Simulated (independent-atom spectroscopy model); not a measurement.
**Neutron scattering length density of Cs₂LiMoF₆**

Material: Cs₂LiMoF₆, density 4.708 g/cm³ (from a DFT-relaxed cell). Calculated from tabulated bound coherent scattering lengths (real part) and cross sections, with absorption scaled as 1/v; nuclear scattering only.

Wavelength 4.75 Å.

```
Scattering length density                                : 2.91 × 10⁻⁶ Å⁻²
Critical q                                               : 0.0121 Å⁻¹
Absorption coefficient                                   : 2.03 cm⁻¹
Incoherent coefficient                                   : 0.00813 cm⁻¹
N × coherent cross section (no crystal structure)        : 0.221 cm⁻¹
1/e length, absorption and incoherent                    : 4.90 mm
X-ray scattering length density at Cu Kα (rₑNΣf₁, Henke) : 34.4 × 10⁻⁶ Å⁻²
```
